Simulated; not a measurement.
With the unnamed program at the LDA level (PAW), HfO$_{2}$ in the tetragonal phase (P4_2/nmc; Hf on 2a, O on 4d) relaxes to a = 3.537 Å, c = 5.102 Å. Against the elements it lies at -3.64 eV/atom, with no fitted shifts.

It is gapped at this level: 4.48 eV (indirect). The valence maximum lies at A and the conduction minimum at Γ. The electron mass is 0.76, 0.76, 0.98 mₑ (principal values).

An equation-of-state fit gives a bulk modulus of 214 GPa. The relaxed-ion elastic constants in GPa are C11 = 418, C12 = 254, C13 = 84.6, C33 = 365, C44 = 37.6, C66 = 191. The elastic constants imply a Debye temperature near 423 K. Perturbation theory gives ε∞ = 5.37 (xx = yy), 4.90 (zz). Letting the ions move raises it to ε0 = 75.2 (xx = yy), 18.0 (zz). Born charges are Hf +5.35, O -2.67 e. The phonon dispersion is stable (no imaginary branch). Without the LO–TO term the highest mode at Γ lies at 83.9 meV.

This is a known high-temperature phase of the composition, computed here at zero pressure and temperature. Symmetry was held in the LDA relaxation. No spin polarisation was allowed. The references are the lowest solids computed at this level, not always the standard phases (solids in place of the gases). Spin–orbit coupling is left out wherever it is not named.

Potentials: the later of the program's two PAW sets.
